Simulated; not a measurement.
SiO2:
```
CELL_PARAMETERS angstrom
      4.45094     2.47204     0.00000
     -4.45094     2.47204     0.00000
     -3.34044     0.00000     8.20097
ATOMIC_POSITIONS crystal
  Si 0.34082 0.96536 0.31295
  Si 0.65918 0.03464 0.68705
  Si 0.96536 0.34082 0.18705
  Si 0.03464 0.65918 0.81295
  O  0.19436 0.60027 0.30254
  O  0.80564 0.39973 0.69746
  O  0.60027 0.19436 0.19746
  O  0.39973 0.80564 0.80254
  O  0.94207 0.94207 0.75000
  O  0.05793 0.05793 0.25000
  O  0.50000 0.00000 0.50000
  O  0.00000 0.50000 0.00000
```

Relaxed with PBEsol. Independent-particle spectrum: no excitons, no local fields, no scissors shift; 0.1 eV broadening; ε₁ of the summed bands alone.

Question: Tabulate the dielectric function from plane-wave PAW PBEsol.

Answer: 

```tsv
E (eV)	ε₁ xx	ε₂ xx	ε₁ yy	ε₂ yy	ε₁ zz	ε₂ zz
0.0	2.20	0.00	2.21	0.00	2.22	0.00
0.4	2.20	0.00	2.21	0.00	2.23	0.00
0.8	2.20	0.00	2.21	0.00	2.23	0.00
1.2	2.21	0.00	2.22	0.00	2.24	0.00
1.6	2.22	0.00	2.23	0.00	2.25	0.00
2.0	2.23	0.00	2.25	0.00	2.26	0.00
2.4	2.25	0.00	2.26	0.00	2.28	0.00
2.8	2.27	0.00	2.28	0.00	2.30	0.00
3.2	2.29	0.00	2.31	0.00	2.32	0.00
3.6	2.32	0.00	2.34	0.00	2.35	0.00
4.0	2.36	0.00	2.37	0.00	2.39	0.00
4.4	2.40	0.00	2.42	0.00	2.43	0.00
4.8	2.45	0.00	2.47	0.00	2.49	0.00
5.2	2.51	0.00	2.53	0.00	2.55	0.00
5.6	2.59	0.00	2.60	0.00	2.63	0.00
6.0	2.68	0.00	2.70	0.00	2.72	0.00
6.4	2.80	0.01	2.83	0.01	2.85	0.01
6.8	2.97	0.02	3.00	0.02	3.03	0.02
7.2	3.24	0.05	3.27	0.06	3.29	0.06
7.6	3.54	0.43	3.58	0.43	3.67	0.37
8.0	3.60	0.72	3.66	0.70	3.77	0.70
8.4	3.73	1.01	3.83	0.97	3.99	1.02
8.8	3.68	1.53	4.01	1.60	4.13	1.69
9.2	3.73	1.88	4.08	2.46	4.29	2.93
9.6	3.56	2.61	2.68	3.53	2.81	3.47
10.0	2.77	2.90	2.07	2.36	1.78	2.63
10.4	1.51	3.02	1.43	2.49	1.48	2.22
10.8	1.77	2.10	1.67	1.99	1.81	1.98
11.2	1.76	2.38	1.81	1.64	1.59	2.02
11.6	1.60	2.50	2.07	1.90	1.89	2.13
12.0	1.10	2.17	1.81	2.19	1.18	2.30
```

With all bands, ε∞ without local fields is 2.35 (xx), 2.36 (yy), 2.37 (zz). DFPT, with local fields, gives 2.25 (xx), 2.25 (yy), 2.25 (zz).

Space group C2/c. The first step of the workflow began from a Materials Project structure, measured or hypothetical; the Crystallography Open Database files this formula in space group No. 15, but the cells were not matched. It is not the phase usual at ambient conditions (space group No. 92, 152, 154). The PBEsol relaxation kept the symmetry of its start; of distortions, only those at the zone centre were tested.

Potentials: the later of the program's two PAW sets.
